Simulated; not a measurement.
ZnPd:
```cif
data_PdZn
_chemical_formula_sum 'Zn1 Pd1'
_space_group_name_H-M_alt 'P4/mmm'
_space_group_IT_number 123
_space_group_name_Hall '-P 4 2'
_cell_length_a 2.90099
_cell_length_b 2.90099
_cell_length_c 3.42939
_cell_angle_alpha 90.000
_cell_angle_beta 90.000
_cell_angle_gamma 90.000
loop_
_atom_site_label
_atom_site_type_symbol
_atom_site_symmetry_multiplicity
_atom_site_Wyckoff_symbol
_atom_site_fract_x
_atom_site_fract_y
_atom_site_fract_z
_atom_site_occupancy
Zn1 Zn 1 d 0.50000 0.50000 0.50000 1
Pd1 Pd 1 a 0.00000 0.00000 0.00000 1
```

This is the PBE-relaxed structure.

Problem. All from plane-wave PAW PBE, unless another level is named. Predict the highest zone-centre frequency.

Solution. 24.3 meV.

Problem. Predict the Young's modulus.

Solution. 143 GPa.

The first step of the workflow began from a Materials Project structure, measured or hypothetical; the Crystallography Open Database files this formula in space group No. 123, but the cells were not matched. Whether it is the stable phase at ambient conditions was not checked. Symmetry was held in the PBE relaxation; of distortions, only those at the zone centre were tested. The run is not spin-polarised.

Potentials: the later of the program's two PAW sets.
